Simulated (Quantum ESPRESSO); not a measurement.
# Planted mistakes on one cell of SiPO3F3

The results below are calculated, not measured. They come from pw.x of Quantum ESPRESSO 7.5, a plane-wave density functional program, with PseudoDojo standard norm-conserving files (v0.5 for PBE, v0.4.1 for LDA and PBEsol). The cells are made up: elements, strain and atom displacements were drawn at random, and nothing was relaxed. There is no spin polarisation, spin-orbit coupling or dispersion term.

The cell has 9 sites of a quartz lattice. Sites 1 to 3 hold Si P empty; sites 4 to 9 hold O F F O O F. Cell vectors in Å: (4.989, 0.000, 0.000); (-2.495, 4.321, 0.000); (0.000, 0.000, 5.476). Settings: PBE, cutoff 1143 eV, 5 x 5 x 4 k mesh shifted by half a step, Fermi-Dirac smearing of 0.025 eV.

The intended run has a self-consistency threshold of 1e-07 eV, a smearing term of 0.000 eV, a pressure of -3.10 GPa and 14 iterations. Each further run changes one thing: all lengths scaled by 0.9939; atoms of sites 6 and 8 exchanged; cutoff 693 eV; files of LDA; k mesh 2 x 2 x 2; one electron removed; smearing 0.8 eV; threshold 0.3 eV. A coarse mesh keeps the shift, and a charged cell sits in a uniform background.

| run | change of free energy (eV) | smearing term -TS (eV) | change of P (GPa) | largest change of a force component (eV/Å) | iterations |
| --- | --- | --- | --- | --- | --- |
| A | 0.006 | 0.000 | -0.02 | 0.035 | 14 |
| B | 7.205 | 0.000 | -6.38 | 0.729 | 14 |
| C | 0.047 | 0.000 | -2.25 | 0.234 | 6 |
| D | -1.285 | -0.028 | -12.75 | 3.135 | 14 |
| E | 2.136 | 0.000 | 3.67 | 9.373 | 13 |
| F | -1.021 | -2.301 | 4.84 | 1.685 | 12 |
| G | 4.439 | 0.000 | -31.88 | 0.080 | 14 |
| H | -0.030 | 0.000 | 1.67 | 0.488 | 14 |

A rerun of the intended cell at 1437 eV and k mesh 7 x 7 x 6 moved values by no more than 0.003 eV in the cell's energy, 0.03 GPa in stress and 0.002 eV/Å in force.

Question: which change belongs to which run?

## Worked reading

Run C has the fewest iterations, as a run stopped early does. Run F has the largest smearing term, as wide smearing gives. Run G has a higher energy and the largest fall in pressure, as too small a basis gives. Run H changes the volume by a factor of 0.9818; minus its pressure change over the logarithm of that factor, 91 GPa, is a rough bulk modulus with clamped atoms. Energies from files of another functional, or of a charged cell, have another zero and say nothing on stability; the pressure of a charged cell rests on the program's zero of potential too.

## Key

```
run                            change
  A                  k mesh 2 x 2 x 2
  B                      files of LDA
  C                  threshold 0.3 eV
  D              one electron removed
  E  atoms of sites 6 and 8 exchanged
  F                   smearing 0.8 eV
  G                     cutoff 693 eV
  H      all lengths scaled by 0.9939
```